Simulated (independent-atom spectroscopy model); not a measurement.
**Data sheet for Bi₂TeO₆ from an independent-atom model**

Density 8.87 g/cm³ (from a DFT-relaxed cell); formula mass 642 g/mol; mass fractions Bi 65.1 %, Te 19.9 %, O 15.0 %.

**Electron-excited X-ray lines.** Line intensities are computed for a thin foil, without absorption or detector efficiency. Only a fixed set of main lines is modelled (Kα, Kβ; from Sc Lℓ, Lη, Lα, Lβ1-4,6,15, Lγ1-3; from Gd Mα and Mβ, which are rough), and Siegbahn partners within 80 eV are merged at their weighted mean. Lines under 0.5 % are left out.

Conditions: 200 keV beam, spectrum up to 20 keV.

| energy (keV) | assignment | relative intensity |
| --- | --- | --- |
| 0.525 | O Kα1,2 | 93.3 |
| 2.422 | Bi Mα1,2 | 100.0 |
| 2.525 | Bi Mβ | 51.0 |
| 3.335 | Te Lℓ | 1.1 |
| 3.768 | Te Lα1,2 | 27.9 |
| 4.029 | Te Lβ1 | 12.6 |
| 4.101 | Te Lβ3,4 | 5.2 |
| 4.302 | Te Lβ2,15 | 3.7 |
| 4.572 | Te Lγ1 | 1.7 |
| 4.829 | Te Lγ2,3 | 1.1 |
| 9.419 | Bi Lℓ | 3.2 |
| 10.731 | Bi Lα2 | 6.1 |
| 10.839 | Bi Lα1 | 53.7 |
| 11.712 | Bi Lη | 0.56 |
| 12.480 | Bi Lβ6 | 0.79 |
| 12.691 | Bi Lβ4 | 2.7 |
| 12.976 | Bi Lβ2,15 | 11.6 |
| 13.024 | Bi Lβ1 | 20.5 |
| 13.211 | Bi Lβ3 | 2.9 |
| 15.248 | Bi Lγ1 | 4.2 |
| 15.582 | Bi Lγ2 | 0.69 |
| 15.709 | Bi Lγ3 | 0.81 |

**Electron mean free paths.** Computed with TPP-2M (inelastic) and free-atom Dirac partial waves (elastic, transport); the effective attenuation length for overlayers is L = λ(1 − 0.738 ω) with albedo ω = λ/(λ + λ_tr). The TPP-2M gap parameter is set to 0, which shortens the paths if the solid is an insulator. Both formulas are extrapolated above 2 keV.

TPP-2M valence count per formula unit: 52; free-electron plasmon energy 24.4 eV.

| energy (eV) | inelastic λ (nm) | elastic (nm) | transport (nm) | albedo | attenuation length (nm) |
| --- | --- | --- | --- | --- | --- |
| 105 | 0.468 | 0.318 | 0.705 | 0.399 | 0.330 |
| 188 | 0.573 | 0.382 | 1.32 | 0.302 | 0.445 |
| 200 | 0.590 | 0.388 | 1.41 | 0.295 | 0.461 |
| 300 | 0.735 | 0.482 | 1.95 | 0.274 | 0.586 |
| 700 | 1.28 | 0.794 | 3.64 | 0.261 | 1.04 |
| 1000 | 1.67 | 0.972 | 5.04 | 0.248 | 1.36 |
| 5000 | 5.94 | 2.49 | 34.9 | 0.146 | 5.31 |
| 8000 | 8.79 | 3.34 | 67.7 | 0.115 | 8.04 |

**Core-loss edges.** Calculated core-loss signals from Born partial cross sections, each subshell integrated from its own tabulated edge; fine structure, white lines and giant resonances are missing. Listed are K, p, d and f edges from 35 to 3200 eV; where a pair is split by more than 0.35 of the window only the lower edge is given, and overlap of windows is ignored.

Conditions: 200 keV beam, collection semi-angle 20 mrad, window 100 eV.

```
edge (eV)  assignment  relative intensity  cross section (b)
       40     Te N4,5               100.0             704000
       93     Bi O2,3                11.4              40100
      103     Te N2,3                 3.2              22300
      157     Bi N6,7                 4.0              14000
      440     Bi N4,5                0.63               2220
      532         O K                 1.5               1750
      573     Te M4,5                 1.7              11700
      679       Bi N3                0.16                573
      821       Te M3                0.11                754
     2580       Bi M5               0.040                142
```

**Photoelectron survey.** Simulated without chemical shifts from Dirac-Slater cross sections, dipole angular factors and TPP-2M paths; analyser transmission is flat. The TPP-2M gap parameter is set to 0, which shortens the paths if the solid is an insulator. Listed are full shells bound by more than 14 eV, with kinetic energy above 150 eV and area above 1 % of the strongest (a doublet is listed only if both partners pass the cuts on binding and kinetic energy, and then whole if its stronger partner passes 1 %); Auger lines and the 2s levels of N, O and F are left out, and shallow levels are bands in real solids.

Conditions: photon energy 1486.7 eV, 54.7° between source and analyser.

| binding energy (eV) | assignment | relative intensity |
| --- | --- | --- |
| 23.8 | Bi 5d5/2 | 13.8 |
| 26.9 | Bi 5d3/2 | 9.7 |
| 40.4 | Te 4d5/2 | 8.2 |
| 41.9 | Te 4d3/2 | 5.7 |
| 92.6 | Bi 5p3/2 | 10.7 |
| 103.3 | Te 4p | 11.6 |
| 119.0 | Bi 5p1/2 | 4.1 |
| 157.0 | Bi 4f7/2 | 100.0 |
| 159.3 | Bi 5s | 4.1 |
| 162.3 | Bi 4f5/2 | 78.3 |
| 169.4 | Te 4s | 3.3 |
| 440.1 | Bi 4d5/2 | 81.9 |
| 464.0 | Bi 4d3/2 | 54.6 |
| 532.0 | O 1s | 49.6 |
| 573.0 | Te 3d5/2 | 48.7 |
| 583.4 | Te 3d3/2 | 33.4 |
| 678.8 | Bi 4p3/2 | 33.1 |
| 805.2 | Bi 4p1/2 | 9.4 |
| 820.8 | Te 3p3/2 | 22.6 |
| 870.8 | Te 3p1/2 | 10.3 |
| 939.0 | Bi 4s | 7.7 |
| 1006.0 | Te 3s | 6.2 |
